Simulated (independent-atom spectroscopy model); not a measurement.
Neutron scattering length density of Dy₂Te₃

Material: Dy₂Te₃, density 6.686 g/cm³ (from a DFT-relaxed cell). Computed from tabulated neutron scattering lengths and cross sections; absorption goes as the wavelength, and magnetic scattering is left out. The compound holds a resonant absorber, so the scattering length and the 1/v rule are uncertain.

Wavelength 1.798 Å.

```
Scattering length density                                : 2.89 × 10⁻⁶ Å⁻²
Absorption coefficient                                   : 11.4 cm⁻¹
Incoherent coefficient                                   : 0.620 cm⁻¹
N × coherent cross section (no crystal structure)        : 0.481 cm⁻¹
1/e length, absorption and incoherent                    : 0.833 mm
X-ray scattering length density at Cu Kα (rₑNΣf₁, Henke) : 43.0 × 10⁻⁶ Å⁻²
```
